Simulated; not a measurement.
**LuScO₃, before and after**

Recipe of this trial structure of LuScO₃: random cell by space group and Wyckoff sites (P6/mmm, No. 191). The dimensions are guesses.

POSCAR.start

```
Lu Sc O
1.0
     4.07170    0.00000    0.00000
    -2.03585    3.52619    0.00000
     0.00000    0.00000    5.22717
Lu Sc O
1 1 3
Direct
  0.00000 0.00000 0.00000
  0.00000 0.00000 0.50000
  0.50000 0.00000 0.50000
  0.00000 0.50000 0.50000
  0.50000 0.50000 0.50000
```

The calculation used DFT PBE, scalar-relativistic, plane waves, PAW. Cutoff 420 eV, Gaussian smearing, Γ-centred meshes. Cell and atoms relax first on a coarse mesh and then on a finer one. In between, the cell is made exact in the group found at 0.06 Å. In metals the finer mesh still leaves noise of several meV/atom or more. The steps can't lower the symmetry of their start. Collinear spin is switched on along the way, since trial moments persisted in a coarse test.

POSCAR.end

```
Lu Sc O
1.0
     4.21518    0.00000    0.00000
    -2.10759    3.65045    0.00000
     0.00000    0.00000    6.51025
Lu Sc O
1 1 3
Direct
  0.00000 0.00000 0.00000
  0.00000 0.00000 0.50000
  0.50000 0.00000 0.50000
  0.00000 0.50000 0.50000
  0.50000 0.50000 0.50000
```

The symmetry stays P6/mmm (No. 191). The volume per atom grows by 33.5 %, from 15.0 to 20.0 Å³. The shortest distance goes from 2.04 Å (Sc–O and O–O) to 2.11 Å (Sc–O and O–O). The ratio c/a of the conventional cell changes by a factor of 1.20. The energy falls by about 0.25 eV/atom (the start's value is from the coarse mesh).

```
Volume per atom                            : 20.04 Å³
Density                                    : 4.44 g/cm³
Energy over the elements                   : −0.43 eV/atom
Gap on the 12×12×6 mesh of the 5-atom cell : 0 eV (a metal)
Net moment per atom                        : 0.16 μB
Moment by site                             : Lu 0.3 μB
```

Formation energies are uncorrected and refer to the elements' standard structures at the same level (O₂ as a molecule).

The last run used collinear spin and Gaussian smearing of 0.10 eV. Another magnetic order may lie lower. Symmetry constrained the relaxation, so the result can be a saddle point. In all, the 4 runs took 7.5 min on 1 thread of Arm Neoverse V1, on a shared host. Another cell of LuScO3 relaxed alike but without spin, in Cc, lies 2.97 eV/atom lower, so this cell isn't the stable form at this level. Site moments count only spheres around the atoms; the net moment includes the space between them.
